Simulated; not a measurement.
A scan (energy against volume; even scaling of the relaxed cell, symmetry kept) gave these values. Method: PBEsol (plane waves to 420 eV, PAW, scalar-relativistic).

| Quantity | Value |
|---|---|
| Bulk modulus at fixed cell shape B₀ (third-order Birch-Murnaghan fit) | 16.5 GPa |
| Pressure derivative B₀′ (fit) | 3.9 |
| Equilibrium volume of the fit | 24.14 Å³/atom |

### Question
Of these crystals, all scanned alike, which one is it?
(A) ZnSnP₂ (chalcopyrite)
(B) HfO₂ (tetragonal-ZrO2 type, space group P4_2/nmc)
(C) hypothetical WTe₂ (rutile type, space group P4_2/mnm)
(D) PdCl₂ (space group Pnnm)

### Answer
D, PdCl₂ (space group Pnnm). The others have, for the bulk modulus at fixed cell shape: HfO2 207 GPa, WTe2 100 GPa, ZnSnP2 73.0 GPa

All were relaxed with their symmetry unable to fall. HfO2 is run without spin polarisation. PdCl2 is run without spin polarisation and with no Hubbard U. Relaxed ZnSnP2 has the space group of a phase filed in the COD or a table of measured cells, and wasn't matched to it further. Spin-orbit coupling is left out. The relaxation of PdCl2 began in P2/m and ended in this group. This is a high-temperature form of HfO2. WTe2 is run without spin polarisation. WTe2 was placed on the rutile prototype; in this space group it isn't among the measured cells at hand, so it is a hypothetical phase, unless it forms under other conditions; the measured ambient cells at hand have space group No. 31. With the shape held, the modulus is that of even scaling; a crystal free to change shape is softer.

(A scan under strain: stresses follow from slopes of the energy per volume, elastic moduli from its curvatures.)
